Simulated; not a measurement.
A run. Input:

Input:
```yaml
crystal:
  lattice:
    - [2.9209567523, 0.0, 0.0]
    - [-1.4604783762, 2.5296227509, 0.0]
    - [0.0, 0.0, 5.3891565074]
  atoms:
    - { symbol: Cd, position: [0.3333333333, 0.6666666667, 0.75] }
    - { symbol: Cd, position: [0.6666666667, 0.3333333333, 0.25] }
kpoints:
  mp_grid: { grid: [16, 16, 8] }
  band_path:
    path:
      - [[0.0, 0.0, 0.0], [0.5, 0.0, 0.0], [0.3333333333, 0.3333333333, 0.0], [0.0, 0.0, 0.0], [0.0, 0.0, 0.5], [0.5, 0.0, 0.5], [0.3333333333, 0.3333333333, 0.5], [0.0, 0.0, 0.5]]  # Γ-M-K-Γ-A-L-H-A
      - [[0.5, 0.0, 0.5], [0.5, 0.0, 0.0]]  # L-M
      - [[0.3333333333, 0.3333333333, 0.5], [0.3333333333, 0.3333333333, 0.0]]  # H-K
    npoints: 12
basis: { xc_grid: 2 }
hamiltonian:
  xc: lda
  pseudopotentials: { kind: paw }
scf:
  n_extra_bands: 8
  convergence: { dr2_threshold: 0.0000000001 }
  occupations: { method: gaussian, width: 0.1 }
checkpoint: { write: metal.run }
output:
  forces: true
  stress: true
  eigenvalues: true
  cutoff_correction: 700 eV
  dos:
    e_range: [-15.0, 12.0]
    de: 0.05
    nscf_kmesh: { grid: [24, 24, 12] }
    projected: { site_lists: { cell: [Cd] } }
```

Output (shortened):

```
Pseudopotential: Cd, paw, valence charge 20
Functional definition: SPW92
Crystal: 2 atoms, lattice volume = 39.820 Å³
Basis set: ecut = 420 eV, 775 PW (Γ), exchange–correlation on 40×40×80 points (8 copies of the dense FFT grid, shifted against one another)
Bands: 28, of which v1, the nominal top of the filled ones, is band 20 counted from 1 (19 counted from 0)
Symmetry: 24 space group operations
Space group: P63/mmc (ITA 194), of the structure as read, at distance tolerance 3.4e-5 Å
k-points: 150 of 2048
SCF iter   1: F=—  HF=-16235.791601 eV  |F-HF|=—  |Δ(HF+E_count)|=         —  Δρ=1.03e-2  dr2=3.00e-2  ethr=1.77e-3  ⟨swp⟩=5.5  Hψ=17328  notcnv=0  defer=67
preconditioner: auto → Kerker (q_TF=auto, 2.730 Å⁻¹)
SCF iter   2: F=—  HF=-16235.782444 eV  |F-HF|=—  |Δ(HF+E_count)|=   9.16e-3  Δρ=3.30e-3  dr2=2.76e-3  ethr=7.50e-5  ⟨swp⟩=2.9  Hψ=8351  notcnv=0  defer=87
SCF iter   3: F=—  HF=-16235.781612 eV  |F-HF|=—  |Δ(HF+E_count)|=   8.32e-4  Δρ=1.05e-3  dr2=1.65e-4  ethr=6.90e-6  ⟨swp⟩=2.0  Hψ=5290  notcnv=0  defer=87
SCF iter   4: F=—  HF=-16235.781591 eV  |F-HF|=—  |Δ(HF+E_count)|=   2.10e-5  Δρ=1.07e-4  dr2=4.65e-6  ethr=4.13e-7  ⟨swp⟩=2.6  Hψ=6544  notcnv=0  defer=87
SCF iter   5: F=—  HF=-16235.781586 eV  |F-HF|=—  |Δ(HF+E_count)|=   5.48e-6  Δρ=2.46e-5  dr2=3.00e-7  ethr=1.16e-8  ⟨swp⟩=2.5  Hψ=5645  notcnv=0  defer=87
SCF iter   6: F=—  HF=-16235.781598 eV  |F-HF|=—  |Δ(HF+E_count)|=   1.22e-5  Δρ=5.08e-6  dr2=7.12e-9  ethr=7.51e-10  ⟨swp⟩=2.0  Hψ=4289  notcnv=0  defer=87
SCF iter   7: F=—  HF=-16235.781598 eV  |F-HF|=—  |Δ(HF+E_count)|=   1.75e-9  Δρ=9.36e-7  dr2=2.28e-10  ethr=1.78e-11  ⟨swp⟩=2.0  Hψ=5656  notcnv=0  defer=87
SCF iter   8: F=-16235.781598 eV  HF=-16235.781598 eV  |F-HF|=0.00e0  |Δ(HF+E_count)|=  2.18e-11  Δρ=1.57e-7  dr2=9.48e-12  ethr=1.00e-12  ⟨swp⟩=7.8  Hψ=16272  notcnv=0
SCF 1 converged in 8 iterations: F = -16235.781598 eV  dr2 = 9.48e-12
NSCF: frozen V_eff on 111 k-points
NSCF: frozen V_eff on 427 k-points
SCF converged after 8 iterations
Free energy (F): -16235.781598 eV
Harris-Foulkes:  -16235.781598 eV  (|F-HF|=0.00e0)
Internal energy: -16235.780272 eV  (E = F + TS)
E sigma→0 (E₀):  -16235.780935 eV
Entropy (-TS):   -0.001327 eV (-0.663 meV/atom)
Estimated correction to a cutoff of 700 eV: -0.003571 eV
Fermi energy:    15.958986 eV
--- Per-component energies (eV) ---
  E_band       = -743.846006
  E_kinetic    = 1011.708049
  E_local      = -5608.134614  (includes V_loc(G=0)·N_el)
  E_nonlocal   = 78.597547
  E_hartree    = 2648.674937
  E_xc         = -353.058755
  E_vxc        = -445.417350  (∫ρ·V_xc dr)
  E_paw        = -7891.738138  (= ΣΔE_a)
  E_vpaw       = -1077.949736  (= ΣTr[D̂ρ^β])
  E_aug_tail   = 0.000020  (compensation charges beyond the density's cutoff)
  E_ewald      = -6123.362454
  E_core_change = 1.533138  (= ΣΔE_core)
  E_smearing   = -0.001327  (= −TS)
  E_closure    = 0.000000  (closes the sum)
  Σ components = -16235.781598   (vs F -16235.781598, Δ=0.00e0)
  [band-id]    e_kinetic+e_local+e_nonlocal+2·e_hartree+e_vxc+e_vpaw+e_augmentation_tail = -743.846211   (vs E_band -743.846006, Δ=-2.06e-4)
--- Forces (eV/Å), atoms counted from 1 ---
  atom   1  Cd     0.00000000     0.00000000     0.00000000
  atom   2  Cd     0.00000000     0.00000000     0.00000000
  max |Σ_I F_I| component: 1.85e-17 eV/Å
--- Stress (GPa, compression-positive) ---
       -0.001517       0.000000       0.000000
        0.000000      -0.001517       0.000000
        0.000000       0.000000       0.001045
  P = ⅓ Tr σ = -0.0007 GPa (-0.007 kbar)
--- Band table (eV; the first three rows and the last of 150) ---
  k-point 0: bands = ["-87.0953", "-87.0932", "-48.2377", "-48.2058", "-48.1902", "-48.1902", "-48.1866", "-48.1866", "5.7130", "6.0318", "6.4523", "6.4946", "6.4946", "6.5642", "6.5642", "7.0765", "7.0765", "7.4158", "7.4158", "12.5602", "13.1227", …
  k-point 1: bands = ["-87.0952", "-87.0933", "-48.2365", "-48.2070", "-48.1900", "-48.1900", "-48.1867", "-48.1867", "5.7261", "6.0268", "6.4927", "6.4927", "6.5475", "6.5581", "6.5581", "7.0942", "7.0942", "7.4065", "7.4065", "11.3554", "14.4903", …
  k-point 2: bands = ["-87.0950", "-87.0935", "-48.2330", "-48.2104", "-48.1896", "-48.1896", "-48.1871", "-48.1871", "5.7633", "6.0001", "6.4899", "6.4899", "6.5421", "6.5421", "6.8465", "7.1416", "7.1416", "7.3786", "7.3786", "10.0810", "16.2512", …
  k-point 149: bands = ["-87.0879", "-87.0879", "-48.2416", "-48.2416", "-48.2332", "-48.2332", "-48.2111", "-48.2111", "6.2241", "6.2241", "6.4584", "6.4584", "6.6804", "6.6804", "6.9031", "6.9031", "7.4152", "7.4152", "16.1862", "16.1862", "17.7940", …
```

Cost: around 30 core-seconds (rough) on shared cores.

Space group P6_3/mmc (hcp (Mg type)). The LDA relaxation kept the symmetry of its start. Spin–orbit coupling is left out wherever it is not named.

Potentials: the later of the program's two PAW sets.

The program is a plane-wave DFT code.
